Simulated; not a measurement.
antiNiAs-structured AcTe

The computed numbers are results of PBEsol, scalar-relativistic (no spin polarisation) in a plane-wave PAW code at 600 eV, 8×8×4 k-mesh, Gaussian smearing of 0.05 eV; PAW files: the program's generated set soft_2.

```
Ac Te
1.0
     4.53806    0.00000    0.00000
    -2.26903    3.93008    0.00000
     0.00000    0.00000    8.08589
Ac Te
2 2
Direct
  0.33333 0.66667 0.25000
  0.66667 0.33333 0.75000
  0.00000 0.00000 0.00000
  0.00000 0.00000 0.50000
```

This is a trial structure made by placing the elements on a prototype's sites, so it needn't be the stable form.

Cell and atoms are those of this level's equilibrium.

The cell has space group P6_3/mmc (read at 0.01 Å). In it the stress is 0.01, 0.01, 0.15, 0.00, 0.00, 0.00 GPa, so the shape isn't fully relaxed, and the largest force component 0.000 eV/Å. Each change below starts from this cell, without further relaxation. Stress is in GPa, positive in compression, in the order xx, yy, zz, yz, xz, xy; energies are counted from the cell above and are free energies with the smearing's entropy, which match forces and stress in a metal.

Question: What happens when atom 2 (Ac) is moved by 0.02 Å along z?

Answer: The energy changes by 0.8 meV per cell, and the force on it along the shift is -0.083 eV/Å (−F/u = 4.14 eV/Å²). Stress: 0.01, 0.01, 0.15, 0.00, 0.00, 0.00.
```
atom  Fx (eV/Å)     Fy      Fz
 Ac1      0.000  0.000  -0.030
 Ac2      0.000  0.000  -0.083
 Te3      0.000  0.000   0.057
 Te4      0.000  0.000   0.055
```

Question: What stress follows from an engineering strain of -1 % in zz, atoms carried along?

Answer: 0.50, 0.50, 0.99, 0.00, 0.00, 0.00 GPa; the energy changes by 5.1 meV per cell.
The change of the stress over the strain gives a clamped-atom stiffness of about 85 GPa for this component, a secant value that lies under the elastic constant in tension and over it in compression, by several per cent for each per cent of strain.
In a harmonic crystal the energy would rise by V(½Cε² − σ₀ε), with σ₀ the stress of the unstrained cell, = 5.1 meV, which matches.

Spin–orbit coupling, which matters for such heavy elements, is left out.

Timing: 3 timed runs behind this (PBEsol single point; inputs of 4 atoms) took 7.3 to 37 s of wall time each, on 4 threads of Arm Neoverse V1. Launch command: `dft run input.yaml --threads 4 --pin off --max-ram 4096MiB --backend cpu --events-out ev --progress --plain --runs-dir out`. The hosts were shared, so the times are rough. The program was a development build.
